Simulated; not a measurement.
RbAu5: hydrostatic pressure series

Level of theory: DFT PBEsol, scalar-relativistic, plane waves, PAW. Run with 420 eV cutoff, 6×6×8 k-mesh, Gaussian smearing of 0.10 eV, no spin polarisation.

Starting point, cell and atoms relaxed:

```
Rb Au
1.0
     5.75363    0.00000    0.00000
    -2.87681    4.98279    0.00000
     0.00000    0.00000    4.44881
Rb Au
1 5
Cartesian
  0.0000 0.0000 0.0000
  0.0000 3.3219 0.0000
  2.8768 1.6609 0.0000
  2.8768 0.0000 2.2244
  1.4384 2.4914 2.2244
  -1.4384 2.4914 2.2244
```

Cell and atoms are relaxed at each pressure within the symmetry of the start, at zero temperature, so transitions that lower the symmetry aren't seen. The k-mesh given is that at zero pressure and may differ at others. a, b and c are the lengths of the cell vectors above. 

Spin–orbit coupling is left out, which can shift energies with elements as heavy as these.

```csv
P (GPa),V (Å³/atom),V/V0,a (Å),b (Å),c (Å)
-3,22.12,1.041,5.879,5.879,4.434
0,21.26,1.000,5.754,5.754,4.449
3,20.64,0.971,5.676,5.676,4.438
8,19.82,0.932,5.575,5.575,4.418
15,18.93,0.891,5.465,5.465,4.393
30,17.62,0.829,5.310,5.310,4.330
60,15.98,0.752,5.109,5.109,4.241
```

What bulk modulus and pressure derivative fit these points?

A third-order Birch–Murnaghan fit gives B0 = 92 GPa and B0' = 5.8.

Which cell vector or vectors give way most up to 60 GPa?

a and b: the changes are a -11.2 %, b -11.2 %, c -4.7 %.

Run times: 7 of the runs behind this (inputs of 6 atoms) needed 54 s to 3.5 min of wall time each (median 80 s), on one thread of Arm Neoverse V1 or Arm Neoverse V2. Among them: PBEsol cell relaxation, 54 s. Launch command: `dft run input.yaml --threads 1 --pin off --max-ram 2560MiB --backend cpu --events-out ev --progress --plain --runs-dir out`. The hosts were shared with other jobs. The program was a development build.
